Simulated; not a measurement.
A generator proposed this cell of CaMg.

```xyz
2
Lattice="0.0000 2.7124 2.7124 2.7124 0.0000 2.7124 2.7124 2.7124 0.0000" Properties=species:S:1:pos:R:3 pbc="T T T"
Ca    2.7124    2.7124    2.7124
Mg    0.0000    0.0000    0.0000
```

Level of theory: DFT PBE, scalar-relativistic, plane waves, PAW. Plane waves to 420 eV, a k mesh through Γ of 6×6×6 on the computed 2-atom cell and Gaussian smearing (0.10 eV); no spin polarisation.

Energies over the elements count from the elements' standard structures at the same level, with no fitted energy shifts.

Question: Estimate its pressure, forces and energy as it stands.

Answer: The pressure is 30.0 GPa (it wants to expand), the largest force is 0.00 eV/Å (symmetry fixes the atoms), and the energy is +1.22 eV/atom against the elements. The shortest distance is 2.71 Å.

Question: Is it a good guess?

Answer: A rough one: relaxing gains about 0.98 eV/atom (the start's value is from the coarse mesh, so the gain is rough) in 13 ionic steps and ends at +0.24 eV/atom on the finer mesh. The symmetry stays Fm-3m (No. 225). The end has the rock salt type. The volume per atom grows by 80.1 %, from 20.0 to 35.9 Å³. The shortest distance goes from 2.71 Å (Ca–Mg) to 3.30 Å (Ca–Mg). Conventional cell: a = 6.600 Å. Ca has 6 Mg at 3.30 Å; around Mg lie 6 Ca at 3.30 Å.

The last run used a 14×14×14 mesh for its 2-atom cell and Gaussian smearing of 0.10 eV. The relaxation can't lower the symmetry of the start, and the grade says only how near the guess is to its own end. A structure relaxed within its symmetry needn't be a true minimum.

Wall times with 2 atoms in the input, where recorded: PBE single point, 0.79 s; PBE cell relaxation (2 runs), 7.7 to 23 s each. They ran on one thread of Arm Neoverse V2. Launch command: `dft run input.yaml --threads 1 --pin off --max-ram 2048MiB --backend cpu --events-out ev --progress --plain --runs-dir out`. The times give a sense of scale, and aren't a controlled comparison. The hosts were shared, so the times are rough. The program was a development build.
